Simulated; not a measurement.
Simulated powder pattern, Cu Kα, λ = 1.54184 Å (kinematic, ideal powder, no thermal factors, no anomalous dispersion; the 30 strongest lines at most, above 1 %, up to 2θ = 90°):

```
2θ (°)  d (Å)  I/Imax (%)
------  -----  ----------
28.29   3.155         100
32.78   2.732          14
47.03   1.932          61
55.79   1.648          43
58.51   1.578         3.8
68.70   1.366         9.4
75.89   1.254          16
78.23   1.222         4.4
87.43   1.116          20
```

The pattern belongs to a structure relaxed with HSE06 in a plane-wave PAW code.

### Question
Which of these materials gives this?
A. InP, zinc blende
B. BeTe, zinc blende
C. GaP, zinc blende
D. NaH, rock salt

### Answer
C, GaP, zinc blende

### Question
Give the lattice parameters.

### Answer
a = 5.465 Å.

Space group F-43m (zinc blende). Symmetry was held in the HSE06 relaxation. Spin–orbit coupling is left out wherever it is not named.

Potentials: the later of the program's two PAW sets.
